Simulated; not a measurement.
Data sheet: CaO (DFT)

CaO:
```
CELL_PARAMETERS angstrom
      4.14940     0.00000     0.00000
      0.00000     4.14940     0.00000
      0.00000     0.00000     3.20749
ATOMIC_POSITIONS crystal
  Ca 0.50000 0.00000 0.28532
  Ca 0.00000 0.50000 0.71468
  O  0.00000 0.00000 0.00000
  O  0.50000 0.50000 0.00000
```

Space group P4/nmm (No. 129); conventional cell a = 4.1494 Å, b = 4.1494 Å, c = 3.2075 Å, α = 90.00°, β = 90.00°, γ = 90.00°.

Method: the unnamed program at the PBEsol level (PAW). Geometry: relaxed at this level of theory. Other levels are named where they apply.

Cell and energy:

Volume per atom: 13.81 Å³
Density: 3.37 g/cm³
Formation energy from the elements (no fitted shifts): -2.65 eV/atom

Electronic structure:

- Band gap: 3.28 eV (indirect)
- Valence-band maximum: on the M–Γ line, 59 % of the way from M
- Conduction-band minimum: at Γ
- Smallest direct gap on the standard path: 3.41 eV
- Electron effective mass: 0.44 mₑ (isotropic)
- HSE06 gap on the PBEsol cell: 4.80 eV

Mechanics:

- Bulk modulus (Birch–Murnaghan fit): 31.0 GPa
- Pressure derivative B′: 8.8

Dielectric response:

- Electronic dielectric constant ε∞ (DFPT): 4.33 (xx = yy), 3.71 (zz)
- Static dielectric constant ε0 (ions relaxed, cell fixed): 14.5 (xx = yy), 10.9 (zz)
- Born charges (a third of the trace): Ca +2.35, O -2.35 e

Phonons:

Highest zone-centre frequency (without LO–TO term): 434 cm^-1
Zone-centre stability: no imaginary mode at Γ
Dynamical stability on the path: unstable, down to 162i cm⁻¹

The start of the workflow was typed in or built on a structure type; neither database checked (COD, Materials Project) lists it. It is not the phase usual at ambient conditions (space group No. 225). The PBEsol relaxation kept the symmetry of its start. The volume moved by -18 % from the start of the relaxation. The references are the lowest solids computed at this level, not always the standard phases (solids in place of the gases).

Potentials: the earlier of the program's two PAW sets. The files were generated under PBE; for other functionals the program regenerates the frozen cores, and for LDA and PBEsol the local potential too.
